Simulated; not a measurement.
Input:

Input:
```yaml
crystal:
  lattice:
    - [3.7967305608, 2.1920434113, 2.56581461]
    - [-3.7967305608, 2.1920434113, 2.56581461]
    - [0.0, -4.3840868226, 2.56581461]
  atoms:
    - { symbol: Cs, position: [0.5, 0.5, 0.5] }
    - { symbol: Br, position: [0.0, 0.0, 0.0] }
    - { symbol: F, position: [0.8068536894, 0.6884593025, 0.077015912] }
    - { symbol: F, position: [0.1931463106, 0.3115406975, 0.922984088] }
    - { symbol: F, position: [0.077015912, 0.8068536894, 0.6884593025] }
    - { symbol: F, position: [0.922984088, 0.1931463106, 0.3115406975] }
    - { symbol: F, position: [0.6884593025, 0.077015912, 0.8068536894] }
    - { symbol: F, position: [0.3115406975, 0.922984088, 0.1931463106] }
kpoints:
  mp_grid: { grid: [6, 6, 6] }
basis: { xc_grid: 2 }
hamiltonian:
  xc: lda
  pseudopotentials: { kind: paw }
scf:
  occupations: { method: gaussian, width: 0.01 }
relax:
  f_tol: 0.002
  max_steps: 60
  cell: { stress_tol: 0.015 }
output: { eigenvalues: true }
```

Output (shortened):

```
Pseudopotential: Cs, paw, valence charge 9
Pseudopotential: Br, paw, valence charge 7
Pseudopotential: F, paw, valence charge 7
Functional definition: SPW92
Crystal: 8 atoms, lattice volume = 128.125 Å³
Basis set: ecut = 420 eV, 2511 PW (Γ), exchange–correlation on 72×72×72 points (8 copies of the dense FFT grid, shifted against one another)
Bands: 37, of which v1, the nominal top of the filled ones, is band 29 counted from 1 (28 counted from 0)
Symmetry: 6 space group operations
Space group: R-3 (ITA 148), of the structure as read, at distance tolerance 5.0e-5 Å
k-points: 40 of 216
SCF iter   1: F=—  HF=-12957.024036 eV  |F-HF|=—  |Δ(HF+E_count)|=         —  Δρ=1.51e-2  dr2=2.10e-1  ethr=1.77e-3  ⟨swp⟩=8.1  Hψ=7567  notcnv=0
preconditioner: auto → Resta (q_TF=auto, 2.391 Å⁻¹)
SCF iter   2: F=—  HF=-12956.970184 eV  |F-HF|=—  |Δ(HF+E_count)|=   5.39e-2  Δρ=4.52e-3  dr2=1.36e-2  ethr=3.63e-4  ⟨swp⟩=2.3  Hψ=2766  notcnv=0  defer=101
SCF iter   3: F=—  HF=-12956.967119 eV  |F-HF|=—  |Δ(HF+E_count)|=   3.06e-3  Δρ=1.83e-3  dr2=3.36e-3  ethr=2.35e-5  ⟨swp⟩=2.0  Hψ=2382  notcnv=0  defer=101
SCF iter   4: F=—  HF=-12956.966305 eV  |F-HF|=—  |Δ(HF+E_count)|=   8.13e-4  Δρ=4.10e-4  dr2=2.02e-4  ethr=5.80e-6  ⟨swp⟩=2.5  Hψ=2351  notcnv=0  defer=101
SCF iter   5: F=—  HF=-12956.966285 eV  |F-HF|=—  |Δ(HF+E_count)|=   2.04e-5  Δρ=4.90e-5  dr2=4.40e-6  ethr=3.49e-7  ⟨swp⟩=2.8  Hψ=2469  notcnv=0  defer=101
SCF iter   6: F=—  HF=-12956.966286 eV  |F-HF|=—  |Δ(HF+E_count)|=   1.14e-6  Δρ=9.13e-6  dr2=1.43e-7  ethr=7.59e-9  ⟨swp⟩=2.7  Hψ=2539  notcnv=0  defer=101
SCF iter   7: F=-12956.966286 eV  HF=-12956.966286 eV  |F-HF|=1.75e-9  |Δ(HF+E_count)|=   2.97e-8  Δρ=2.33e-6  dr2=6.61e-9  ethr=1.72e-10  ⟨swp⟩=10.9  Hψ=6920  notcnv=0
SCF 1 converged in 7 iterations: F = -12956.966286 eV  dr2 = 6.61e-9
relax step   1: F+E_penalty+E_count = -12956.96628607 eV  Δ(F+E_penalty+E_count) = +0.000e0 eV  max|allowed force component| = 7.100e-4 eV/Å  Δτ_max = 0.0000 Å  P = -0.025 GPa  Ω = 128.125 Å³  (7 SCF iters, dr2 threshold 1.00e-7 eV, accepted)
Crystal: 8 atoms, lattice volume = 127.937 Å³
Basis set: ecut = 420 eV, 2499 PW (Γ), exchange–correlation on 72×72×72 points (8 copies of the dense FFT grid, shifted against one another)
iter 1 solved again at ethr=8.20e-8 eV; its pass at ethr=3.10e-3 eV (dr2=4.75e-5 eV) is discarded
SCF iter   1: F=—  HF=-12956.967284 eV  |F-HF|=—  |Δ(HF+E_count)|=         —  Δρ=3.14e-4  dr2=4.68e-5  ethr=8.20e-8  ⟨swp⟩=2.0  Hψ=6839  notcnv=0
preconditioner: auto → Resta (q_TF=auto, 2.391 Å⁻¹)
SCF iter   2: F=—  HF=-12956.967275 eV  |F-HF|=—  |Δ(HF+E_count)|=   9.65e-6  Δρ=1.50e-4  dr2=1.13e-5  ethr=8.07e-8  ⟨swp⟩=1.0  Hψ=1480  notcnv=0
SCF iter   3: F=—  HF=-12956.967269 eV  |F-HF|=—  |Δ(HF+E_count)|=   5.41e-6  Δρ=3.42e-5  dr2=1.32e-6  ethr=1.94e-8  ⟨swp⟩=2.0  Hψ=2066  notcnv=0
SCF iter   4: F=—  HF=-12956.967269 eV  |F-HF|=—  |Δ(HF+E_count)|=   1.53e-8  Δρ=1.60e-5  dr2=3.31e-7  ethr=2.27e-9  ⟨swp⟩=2.0  Hψ=2371  notcnv=0
SCF iter   5: F=—  HF=-12956.967269 eV  |F-HF|=—  |Δ(HF+E_count)|=   1.04e-7  Δρ=3.87e-6  dr2=1.56e-8  ethr=5.70e-10  ⟨swp⟩=2.0  Hψ=2235  notcnv=0
SCF iter   6: F=-12956.967269 eV  HF=-12956.967269 eV  |F-HF|=5.46e-11  |Δ(HF+E_count)|=   1.28e-9  Δρ=7.22e-7  dr2=4.76e-10  ethr=3.38e-12  ⟨swp⟩=3.8  Hψ=6726  notcnv=0
SCF 2 converged in 6 iterations: F = -12956.967269 eV  dr2 = 4.76e-10
relax step   2: F+E_penalty+E_count = -12956.96726912 eV  Δ(F+E_penalty+E_count) = -9.831e-4 eV  max|allowed force component| = 1.232e-3 eV/Å  Δτ_max = 0.0012 Å  P = +0.018 GPa  Ω = 127.937 Å³  energy of the carried Pulay correction = +9.761e-4 eV  (6 SCF …
Crystal: 8 atoms, lattice volume = 128.002 Å³
iter 1 solved again at ethr=1.36e-8 eV; its pass at ethr=3.10e-3 eV (dr2=7.92e-6 eV) is discarded
SCF iter   1: F=—  HF=-12956.966944 eV  |F-HF|=—  |Δ(HF+E_count)|=         —  Δρ=1.57e-4  dr2=7.87e-6  ethr=1.36e-8  ⟨swp⟩=2.0  Hψ=6837  notcnv=0
preconditioner: auto → Resta (q_TF=auto, 2.391 Å⁻¹)
SCF iter   2: F=—  HF=-12956.966943 eV  |F-HF|=—  |Δ(HF+E_count)|=   1.45e-6  Δρ=7.46e-5  dr2=1.83e-6  ethr=1.36e-8  ⟨swp⟩=1.0  Hψ=1480  notcnv=0
SCF iter   3: F=—  HF=-12956.966942 eV  |F-HF|=—  |Δ(HF+E_count)|=   9.17e-7  Δρ=1.10e-5  dr2=1.34e-7  ethr=3.15e-9  ⟨swp⟩=2.5  Hψ=2488  notcnv=0
SCF iter   4: F=—  HF=-12956.966942 eV  |F-HF|=—  |Δ(HF+E_count)|=   3.22e-8  Δρ=6.74e-6  dr2=4.91e-8  ethr=2.31e-10  ⟨swp⟩=2.2  Hψ=2372  notcnv=0
SCF iter   5: F=—  HF=-12956.966942 eV  |F-HF|=—  |Δ(HF+E_count)|=   1.48e-8  Δρ=1.97e-6  dr2=2.74e-9  ethr=8.46e-11  ⟨swp⟩=2.0  Hψ=2307  notcnv=0
SCF iter   6: F=-12956.966942 eV  HF=-12956.966942 eV  |F-HF|=5.46e-12  |Δ(HF+E_count)|=  2.42e-10  Δρ=2.71e-7  dr2=6.57e-11  ethr=1.38e-12  ⟨swp⟩=4.9  Hψ=5116  notcnv=0
SCF 3 converged in 6 iterations: F = -12956.966942 eV  dr2 = 6.57e-11
relax step   3: F+E_penalty+E_count = -12956.96694199 eV  Δ(F+E_penalty+E_count) = +3.271e-4 eV  max|allowed force component| = 5.926e-4 eV/Å  Δτ_max = 0.0007 Å  P = +0.002 GPa  Ω = 128.002 Å³  energy of the carried Pulay correction = +6.410e-4 eV  (6 SCF …
Crystal: 8 atoms, lattice volume = 128.002 Å³
iter 1 solved again at ethr=3.40e-7 eV; its pass at ethr=3.10e-3 eV (dr2=1.97e-4 eV) is discarded
SCF iter   1: F=—  HF=-12956.966397 eV  |F-HF|=—  |Δ(HF+E_count)|=         —  Δρ=1.07e-5  dr2=2.19e-8  ethr=3.40e-7  ⟨swp⟩=4.0  Hψ=12663  notcnv=0
preconditioner: auto → Resta (q_TF=auto, 2.391 Å⁻¹)
SCF iter   2: F=—  HF=-12956.966397 eV  |F-HF|=—  |Δ(HF+E_count)|=   4.41e-7  Δρ=4.56e-6  dr2=5.36e-9  ethr=3.77e-11  ⟨swp⟩=3.9  Hψ=3870  notcnv=0
SCF iter   3: F=—  HF=-12956.966397 eV  |F-HF|=—  |Δ(HF+E_count)|=  2.46e-10  Δρ=1.99e-6  dr2=7.09e-10  ethr=9.24e-12  ⟨swp⟩=1.9  Hψ=2182  notcnv=0
SCF iter   4: F=—  HF=-12956.966397 eV  |F-HF|=—  |Δ(HF+E_count)|=  1.09e-11  Δρ=2.09e-7  dr2=3.51e-11  ethr=1.22e-12  ⟨swp⟩=2.1  Hψ=2202  notcnv=0
SCF iter   5: F=-12956.966397 eV  HF=-12956.966397 eV  |F-HF|=5.46e-12  |Δ(HF+E_count)|=  9.09e-12  Δρ=4.24e-8  dr2=1.68e-12  ethr=1.00e-12  ⟨swp⟩=6.1  Hψ=7139  notcnv=0
SCF 4 converged in 5 iterations: F = -12956.966397 eV  dr2 = 1.68e-12
relax step   4: F+E_penalty+E_count = -12956.96639654 eV  Δ(F+E_penalty+E_count) = +5.455e-4 eV  max|allowed force component| = 5.927e-4 eV/Å  Δτ_max = 0.0000 Å  P = -0.007 GPa  Ω = 128.002 Å³  stress off target by 8.15e-3 GPa  SCF on the basis re-selected at …
basis re-selected at this cell: Δ(F+E_penalty+E_count) = +5.455e-4 eV, ΔP = -0.009 GPa vs the last step
the relaxation is at rest under the 6 symmetry operations that the run kept from its start: a minimum is not shown …
SCF converged after 5 iterations
Stability not checked: this state was not tested for a lower state beside it, because too few of the mixer's solves of this state at the end of the SCF gave a …
Free energy (F): -12956.966397 eV
Harris-Foulkes:  -12956.966397 eV  (|F-HF|=5.46e-12)
Internal energy: -12956.966397 eV  (E = F + TS)
E sigma→0 (E₀):  -12956.966397 eV
Fermi energy:    3.639450 eV
--- Per-component energies (eV) ---
  E_band       = -360.026629
  E_kinetic    = 1493.771158
  E_local      = -4430.372709  (includes V_loc(G=0)·N_el)
  E_nonlocal   = 559.354970
  E_hartree    = 1641.131350
  E_xc         = -894.242121
  E_vxc        = -828.532937  (∫ρ·V_xc dr)
  E_paw        = -8188.734215  (= ΣΔE_a)
  E_vpaw       = -436.521857  (= ΣTr[D̂ρ^β])
  E_aug_tail   = 0.012055  (compensation charges beyond the density's cutoff)
  E_ewald      = -3139.043463
  E_core_change = 1.156578  (= ΣΔE_core)
  E_smearing   =  0.000000  (= −TS)
  E_closure    = 0.000000  (closes the sum)
  Σ components = -12956.966397   (vs F -12956.966397, Δ=0.00e0)
  [band-id]    e_kinetic+e_local+e_nonlocal+2·e_hartree+e_vxc+e_vpaw+e_augmentation_tail = -360.026619   (vs E_band -360.026629, Δ=1.05e-5)
--- Forces (eV/Å), atoms counted from 1 ---
  atom   1  Cs     0.00000000     0.00000000     0.00000000
  atom   2  Br     0.00000000     0.00000000     0.00000000
  atom   3  F      0.00053315     0.00026205     0.00009279
  atom   4  F     -0.00053315    -0.00026205    -0.00009279
  atom   5  F     -0.00049352     0.00033069     0.00009279
  atom   6  F      0.00049352    -0.00033069    -0.00009279
  atom   7  F     -0.00003963    -0.00059275     0.00009279
  atom   8  F      0.00003963     0.00059275    -0.00009279
  max |Σ_I F_I| component: 3.47e-18 eV/Å
--- Stress (GPa, compression-positive) ---
       -0.008145       0.000000       0.000000
        0.000000      -0.008145       0.000000
        0.000000       0.000000      -0.006189
  P = ⅓ Tr σ = -0.0075 GPa (-0.075 kbar)
--- Band table (eV; the first three rows and the last of 40) ---
  k-point 0: bands = ["-21.8497", "-19.6960", "-19.6506", "-19.6506", "-19.1524", "-19.1524", "-15.6527", "-13.1112", "-5.3327", "-5.3123", "-5.3123", "-2.6414", "-2.6414", "-2.6175", "-2.0301", "-2.0301", "-1.5779", "-1.5779", "-1.4897", "-0.4018", …
  k-point 1: bands = ["-21.8364", "-19.7141", "-19.6640", "-19.6449", "-19.1548", "-19.1492", "-15.6399", "-13.1132", "-5.3422", "-5.3107", "-5.2849", "-2.7786", "-2.7442", "-2.6879", "-1.9919", "-1.8302", "-1.5515", "-1.4915", "-1.3158", "-0.4117", …
  k-point 2: bands = ["-21.8092", "-19.7689", "-19.6718", "-19.6324", "-19.1606", "-19.1439", "-15.6143", "-13.1174", "-5.3674", "-5.3048", "-5.2228", "-2.9992", "-2.9066", "-2.7390", "-1.9298", "-1.4846", "-1.4626", "-1.3256", "-0.9978", "-0.6750", …
  k-point 39: bands = ["-21.7118", "-19.7877", "-19.6899", "-19.6899", "-19.1885", "-19.1885", "-15.6299", "-13.0402", "-5.2808", "-5.1408", "-5.1408", "-3.3652", "-3.2079", "-3.2079", "-1.1924", "-1.1924", "-1.0211", "-1.0211", "-0.8877", "-0.8877", …
--- Relaxed structure (3 steps of the walk, 3 accepted, 1 SCFs on fresh bases) ---
  F+E_penalty+E_count = -12956.96639654 eV   max|allowed force component| = 5.927e-4 eV/Å   (the final SCF, on the basis selected at the relaxed cell)
  cell:  # Å, volume = 128.0017 Å³
    - [3.795326520131978, 2.191232788060723, 2.565232091539714]
    - [-3.795326520131978, 2.191232788060723, 2.565232091539714]
    - [-1.6701766128594527e-19, -4.382465576121446, 2.565232091539714]
  atoms:
    - { symbol: Cs, position: [0.4999999999999999, 0.4999999999999999, 0.4999999999999999] }
    - { symbol: Br, position: [0.0, 0.0, 0.0] }
    - { symbol: F, position: [0.8070049336352713, 0.6882179730123197, 0.07698383113202006] }
    - { symbol: F, position: [0.19299506636472857, 0.31178202698768015, 0.9230161688679797] }
    - { symbol: F, position: [0.07698383113202012, 0.8070049336352713, 0.6882179730123197] }
    - { symbol: F, position: [0.9230161688679797, 0.19299506636472857, 0.3117820269876802] }
    - { symbol: F, position: [0.6882179730123197, 0.07698383113202001, 0.8070049336352711] }
    - { symbol: F, position: [0.3117820269876801, 0.9230161688679799, 0.19299506636472863] }
```

Cost: around 40 core-seconds (rough) on shared cores.

The workflow started from a Materials Project entry (that database holds measured and hypothetical structures alike); the Crystallography Open Database files this formula in space group No. 148, but the cells were not matched. Its standing as an ambient phase is unchecked. Symmetry was held in the LDA relaxation; whether a distortion lowers the energy is not shown. Spin–orbit coupling is left out wherever it is not named.

Potentials: the later of the program's two PAW sets.

The program is a plane-wave DFT code.
